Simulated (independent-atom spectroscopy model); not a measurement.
## Electron backscattering and penetration of GaP

Material: GaP, density 4.14 g/cm³ (nominal value). Monte Carlo simulation with 6000 electron tracks, free-atom Dirac elastic cross sections and the Joy-Luo stopping power; no straggling, secondaries or channelling.

Beam tilt 30° from the normal.

| beam (keV) | backscatter coefficient | mean exit energy / beam energy | depth holding 99 % of tracks (nm) | median deposition depth (nm) | radius holding 90 % of exits (nm) |
| --- | --- | --- | --- | --- | --- |
| 2 | 0.31 | 0.69 | 57 | 16 | 30 |
| 10 | 0.31 | 0.70 | 680 | 210 | 410 |
| 30 | 0.32 | 0.69 | 4200 | 1300 | 2700 |

Run: 0.95 s of CPU time on 1 thread of Intel(R) Xeon(R) Processor @ 2.60GHz (shared host), peak memory 0.87 GiB.
